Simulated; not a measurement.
According to plane-wave PAW LDA, MoS$_{2}$ in the hexagonal phase (P6_3/mmc; Mo on 2b, S on 4f) relaxes to a = 3.128 Å, c = 12.199 Å. Mo has 6 nearest neighbours from 2.38 Å (trigonal prismatic); S has 3 nearest neighbours from 2.38 Å (trigonal pyramidal). Its formation energy from the elements is -1.01 eV/atom, with no fitted shifts.

It is gapped at this level: 0.81 eV (indirect). The valence maximum lies at Γ and the conduction minimum on the K–Γ line, 44 % of the way from K (6 equivalent valleys). The electron mass is 0.45, 0.59, 0.79 mₑ (principal values). The hole mass is 0.74, 0.74, 0.81 mₑ (principal values).

The relaxed-ion elastic constants in GPa are C11 = 239, C12 = 62.8, C13 = 17.2, C33 = 33.0, C44 = 10.5. The elastic constants imply a Debye temperature near 329 K. Perturbation theory gives ε∞ = 15.4 (xx = yy), 7.06 (zz). Letting the ions move raises it to ε0 = 15.6 (xx = yy), 7.11 (zz). Born charges are Mo -0.97, S +0.48 e. The phonon dispersion is stable (no imaginary branch). Without the LO–TO term the highest mode at Γ lies at 477 cm^-1.

The first step of the workflow began from a Materials Project structure, measured or hypothetical. Its sites differ from those of the usual phase in this space group: another stacking or structure type. The LDA relaxation kept the symmetry of its start. No spin polarisation was allowed. A crystal of weakly bound layers computed without a dispersion correction: the cell and the soft elastic constants depend strongly on that. The references are the lowest solids computed at this level, not always the standard phases. Scalar-relativistic: spin–orbit coupling is off unless named, which matters more the heavier the elements.

Potentials: the earlier of the program's two PAW sets. The files were generated under PBE; for other functionals the program regenerates the frozen cores, and for LDA and PBEsol the local potential too.
